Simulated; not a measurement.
According to r²SCAN in a plane-wave PAW code, EuPb₃ in the Cu3Au type structure (Pm-3m) relaxes to a = 4.930 Å. Pb has 12 nearest neighbours from 3.49 Å (cuboctahedral). Its formation energy from the elements is -483 meV/atom, with no fitted shifts.

Electronic character: metallic (no gap). The magnetic state found is ferromagnetic. The net moment is 1.75 μB per atom.

The bulk modulus is 43.3 GPa. Bader charges are Pb -0.41, Eu +1.22 e.

The workflow started from an entry of the Crystallography Open Database (COD). Its standing as an ambient phase is unchecked. The r²SCAN relaxation kept the symmetry of its start; whether a distortion lowers the energy is not shown. The final state is ferromagnetic, the only order run, not a proven ground state. The cell computed holds one magnetic atom, so no antiferromagnetic order was within reach. Caveat: open 4f shells can settle in a state that is not the lowest. Other orbital occupations within this spin state were not tried. No Hubbard U is applied. The references are the lowest solids computed at this level, not always the standard phases. Spin–orbit coupling is left out wherever it is not named.

Potentials: the later of the program's two PAW sets.
